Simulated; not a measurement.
FeBiO3:
```
FeBiO3
1.0
    3.86521     0.00000     0.00000
    0.00000     3.86521     0.00000
    0.00000     0.00000     3.86521
Fe O Bi
1 3 1
Direct
  0.50000   0.50000   0.50000
  0.50000   0.50000   0.00000
  0.00000   0.50000   0.50000
  0.50000   0.00000   0.50000
  0.00000   0.00000   0.00000
```
Starting moments (μB, in the order of the atoms Fe O O O Bi): 2.8 0.1 0.1 0.1 0.0.

Relaxed with PBE. Special points in fractions of this cell's reciprocal vectors: Γ (0.000, 0.000, 0.000); X (0.000, 0.500, 0.000); M (0.500, 0.500, 0.000); R (0.500, 0.500, 0.500).

Q: List the band energies nearest the Fermi level at these points for PBE (plane waves, PAW).

A: In eV from the Fermi level; about four levels below and three above (degenerate sets whole), none deeper than 8.9 eV; points with the same levels are listed once.

```json
[
 {"k": "Γ ↑", "below": "-3.09 -3.09 -3.09 -2.32 -2.32", "above": "4.03 4.03 4.03"},
 {"k": "X ↑", "below": "-2.32 -1.96 -1.96 -0.70", "above": "0.11 2.74 2.74"},
 {"k": "M ↑", "below": "-1.74 -1.74 -1.37 -1.35", "above": "1.16 1.98 2.09 2.09"},
 {"k": "R ↑", "below": "-2.29 -2.29 -2.29 -2.27 -2.27 -2.27", "above": "1.99 1.99 3.67 3.67 3.67"},
 {"k": "Γ ↓", "below": "-2.98 -2.98 -2.98 -0.81 -0.81 -0.81", "above": "0.58 0.58 4.09 4.09 4.09"},
 {"k": "X ↓", "below": "-2.80 -2.80 -2.45 -0.80 -0.54", "above": "0.49 0.49 0.58"},
 {"k": "M ↓", "below": "-4.52 -4.52 -4.29 -2.03", "above": "0.54 0.54 0.95"},
 {"k": "R ↓", "below": "-5.87 -5.87 -2.07 -2.07 -2.07", "above": "0.43 0.43 0.43"}
]
```

Space group Pm-3m (cubic perovskite). The workflow started from an entry of the Crystallography Open Database (COD); the relaxed space group is not among those it files for this formula. It is not the phase usual at ambient conditions (space group No. 161). The PBE relaxation kept the symmetry of its start; its stability against distortions is not shown here. The final state is ferromagnetic, chosen from 4 collinear starts compared on coarse meshes (ties went to the first, and starts can fall back to one state), not a proven ground state. No Hubbard U is applied. The compound may be a true metal, but semilocal functionals without U, or a wrong spin order, can also close a gap. Scalar-relativistic: spin–orbit coupling is off unless named, which matters more the heavier the elements.

Potentials: the later of the program's two PAW sets.
